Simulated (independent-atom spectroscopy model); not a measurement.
## Angle-resolved photoemission from 1.2 nm Sn on SiC

Calculated: angle-resolved photoelectron peak ratio of a uniform film on a substrate, with effective attenuation lengths from TPP-2M inelastic mean free paths (nominal band gaps) corrected for elastic scattering by the single-scattering albedo, Dirac-Hartree-Slater cross sections, magic-angle geometry in the dipole approximation. Angles are from the surface normal. Film Sn (7.23 g/cm³) on SiC (3.21 g/cm³), photon energy 1253.6 eV, peaks Sn 3d5/2 (film) and C 1s (substrate).

Attenuation lengths: 1.43 nm for the film peak in the film, 1.72 nm for the substrate peak in the film and 1.93 nm in the substrate.

The ratio is R = R∞·[1 − exp(−d/(L_f cos θ))]/exp(−d/(L_s cos θ)), with L_f and L_s the first two lengths and R∞ = 8.136 the ratio of the bulk signals, which holds the third.

```
emission angle (°)  film/substrate ratio
                 0                  9.30
                10                  9.49
                20                  10.1
                30                  11.3
                40                  13.5
                45                  15.2
                50                  17.6
                55                  21.1
```
